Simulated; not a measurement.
TiPbO3:
```cif
data_O3PbTi
_chemical_formula_sum 'Ti1 Pb1 O3'
_space_group_name_H-M_alt 'P4mm'
_space_group_IT_number 99
_space_group_name_Hall 'P 4 -2'
_cell_length_a 3.84229
_cell_length_b 3.84229
_cell_length_c 4.48474
_cell_angle_alpha 90.000
_cell_angle_beta 90.000
_cell_angle_gamma 90.000
loop_
_atom_site_label
_atom_site_type_symbol
_atom_site_symmetry_multiplicity
_atom_site_Wyckoff_symbol
_atom_site_fract_x
_atom_site_fract_y
_atom_site_fract_z
_atom_site_occupancy
Ti1 Ti 1 b 0.50000 0.50000 0.47498 1
Pb1 Pb 1 a 0.00000 0.00000 0.02349 1
O1 O 1 b 0.50000 0.50000 0.86325 1
O2 O 2 c 0.00000 0.50000 0.37214 1
```

Relaxed with r²SCAN.

Task: Tabulate the valence density and the electron localisation function along the shortest Pb–O contact (2.48 Å), r²SCAN in a plane-wave PAW code.

Result: 

| distance from Pb (Å) | density (e/Å³) | ELF |
|---|---|---|
| 0.25 | 8.23 | 0.01 |
| 0.37 | 6.39 | 0.03 |
| 0.50 | 4.62 | 0.12 |
| 0.62 | 3.10 | 0.26 |
| 0.74 | 1.93 | 0.37 |
| 0.87 | 1.12 | 0.39 |
| 0.99 | 0.66 | 0.32 |
| 1.11 | 0.42 | 0.20 |
| 1.24 | 0.32 | 0.14 |
| 1.36 | 0.32 | 0.19 |
| 1.49 | 0.41 | 0.39 |
| 1.61 | 0.61 | 0.65 |
| 1.73 | 1.01 | 0.79 |
| 1.86 | 1.78 | 0.83 |
| 1.98 | 3.13 | 0.80 |
| 2.11 | 4.85 | 0.71 |
| 2.23 | 6.39 | 0.52 |

The density is the valence pseudo-density with augmentation charge, so density and ELF within about 1 Å of a nucleus are not all-electron values.

Its axis ratio c/a = 1.17 departs by over 6 % from that of the usual cell of this phase: another minimum, or an error of the functional. The r²SCAN relaxation kept the symmetry of its start; phonons on a q-mesh show no instability. No spin polarisation was allowed. Scalar-relativistic: spin–orbit coupling is off unless named, which matters more the heavier the elements.

Potentials: the later of the program's two PAW sets.
